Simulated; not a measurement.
According to HSE06 in a plane-wave PAW code, V₂CdO₆ in the monoclinic phase (C2/m; Pearson symbol mS18) relaxes to a = 10.361 Å, b = 3.586 Å, c = 7.122 Å, β = 100.7°. Cd has 6 nearest neighbours from 2.26 Å (octahedral).

It is gapped at this level: 4.29 eV (smallest direct gap 4.30 eV).

The workflow started from a Materials Project entry (that database holds measured and hypothetical structures alike); the Crystallography Open Database files this formula in space group No. 12, but the cells were not matched. Whether it is the stable phase at ambient conditions was not checked. Symmetry was held in the HSE06 relaxation; its stability against distortions is not shown here. No spin polarisation was allowed. The hybrid was solved on a coarse mesh, the path and, where they were found, the r²SCAN edge points; its band edges are the extreme levels among these. Spin–orbit coupling is left out wherever it is not named.

Potentials: the later of the program's two PAW sets.
